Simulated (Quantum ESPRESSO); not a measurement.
**Electric field gradients in RbNO₃**

```
RbNO3
1.0
    3.02599     1.74706     5.74082
   -3.02599     1.74706     5.74082
    0.00000    -3.49412     5.74082
Rb N O
2 2 6
Direct
  0.00000   0.00000   0.00000
  0.50000   0.50000   0.50000
  0.75000   0.75000   0.75000
  0.25000   0.25000   0.25000
  0.95816   0.75000   0.54184
  0.04184   0.25000   0.45816
  0.54184   0.95816   0.75000
  0.45816   0.04184   0.25000
  0.75000   0.54184   0.95816
  0.25000   0.45816   0.04184
```
The geometry is a computed Materials Project entry, not a measured one. It is RbNO3 in R-3c; whether this form has been observed was not checked. Stability against distortions was not tested.

Principal values are ordered |Vxx| ≤ |Vyy| ≤ |Vzz|, η = (Vxx − Vyy)/Vzz, and C_Q = eQVzz/h is given by its size. Cores are frozen. Against all-electron runs on small test molecules, this scheme's |Vzz| missed by −2 to +6 % on O. Rb had no test against all-electron runs.

Quadrupole moments taken as inputs (sizes, barn, from the tables of PySCF and pymatgen): ⁸⁵Rb 0.276, ¹⁴N 0.0204, ¹⁷O 0.0256.

Q: What do the calculations give at each independent site (field gradients by a PBE PAW density (pw.x of a modified build of Quantum ESPRESSO, JTH datasets) with the all-electron reconstruction of Petrilli and co-workers, 25 Ha, k-mesh 5×5×5 through Γ)?

A: 
```tsv
site	site symmetry	Vzz (10²¹ V/m²)	η_Q	∣C_Q∣ (MHz)
Rb (atoms 1, 2)	-3	2.61	0.00	17.4 (⁸⁵Rb)
N (atoms 3, 4)	32	under 0.2	–	under 0.096 (¹⁴N)
O (atoms 5, 6, 7, 8, 9, 10)	2	21.53	0.85	13.3 (¹⁷O)
```
